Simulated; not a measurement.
Simulated powder pattern, Cu Kα, λ = 1.54184 Å (kinematic, ideal powder, no thermal factors, no anomalous dispersion; the 30 strongest lines at most, above 1 %, up to 2θ = 90°):

```
2θ (°)  I/Imax (%)
------  ----------
22.14          4.8
38.86          100
45.17           53
50.86          1.5
65.80           33
79.13           35
83.40           11
```

The pattern belongs to a structure relaxed with r²SCAN (plane waves, PAW).

### Question
Which of these materials gives this?
(A) C, P6_122 (C on 6b)
(B) TiC2, P-3m1 (Ti on 1a, C on 2d)
(C) Ru2C, P-3m1 (C on 1a, Ru on 2d)
(D) GaRh3C, anti-perovskite

### Answer
D, GaRh3C, anti-perovskite

### Question
Give the lattice parameters.

### Answer
a = 4.014 Å.

Space group Pm-3m (anti-perovskite). The start of the workflow was typed in or built on a structure type; neither database checked (COD, Materials Project) lists it. Its standing as an ambient phase is unchecked. Symmetry was held in the r²SCAN relaxation; whether a distortion lowers the energy is not shown. The run is not spin-polarised.

Potentials: the earlier of the program's two PAW sets. The files were generated under PBE; for other functionals the program regenerates the frozen cores, and for LDA and PBEsol the local potential too.
